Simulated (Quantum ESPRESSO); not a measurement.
```yaml
crystal:
  lattice:
    - [5.92910, 0.00000, 0.00000]
    - [0.00000, 3.56362, 0.00000]
    - [0.00000, 0.00000, 6.99178]
  atoms:
    - { symbol: Ca, position: [0.24907, 0.25000, 0.88814] }
    - { symbol: Ca, position: [0.75093, 0.75000, 0.11186] }
    - { symbol: Ca, position: [0.25093, 0.75000, 0.38814] }
    - { symbol: Ca, position: [0.74907, 0.25000, 0.61186] }
    - { symbol: F, position: [0.47858, 0.25000, 0.16574] }
    - { symbol: F, position: [0.52142, 0.75000, 0.83426] }
    - { symbol: F, position: [0.02142, 0.75000, 0.66574] }
    - { symbol: F, position: [0.97858, 0.25000, 0.33426] }
    - { symbol: F, position: [0.64349, 0.75000, 0.42648] }
    - { symbol: F, position: [0.35651, 0.25000, 0.57352] }
    - { symbol: F, position: [0.85651, 0.25000, 0.92648] }
    - { symbol: F, position: [0.14349, 0.75000, 0.07352] }
```
Geometry: a computed entry of the Materials Project; it was not checked against measured cells. It is CaF2 in Pnma; whether this form has been observed was not checked. Stability against distortions was not tested.

A lattice sum over point charges, one formal value an element (Ca +2, F -1), with no Sternheimer factor, costs far less than a self-consistent run. Taken along the main axis of each site's self-consistent tensor, it gives:

```
site                      V along that axis, point charges (a.u.)
------------------------  ---------------------------------------
Ca (atoms 1, 2, 3, 4)                                      -0.008
F1 (atoms 5, 6, 7, 8)                                      -0.010
F2 (atoms 9, 10, 11, 12)                                    0.022
```

**Question.** How do the values of a PBE PAW density (pw.x of a modified build of Quantum ESPRESSO, JTH datasets) with the all-electron reconstruction of Petrilli and co-workers compare?

**Answer.** 
```csv
site,"Vzz, PAW (a.u.)",PAW over point charges
Ca,-0.187,23
F1,-0.160,16
F2,0.162,7.4
```
  Cores are frozen. Against all-electron runs on small test molecules, this scheme's |Vzz| missed by −6 to +4 % (−29 % in KF) on F. Ca had no test against all-electron runs.
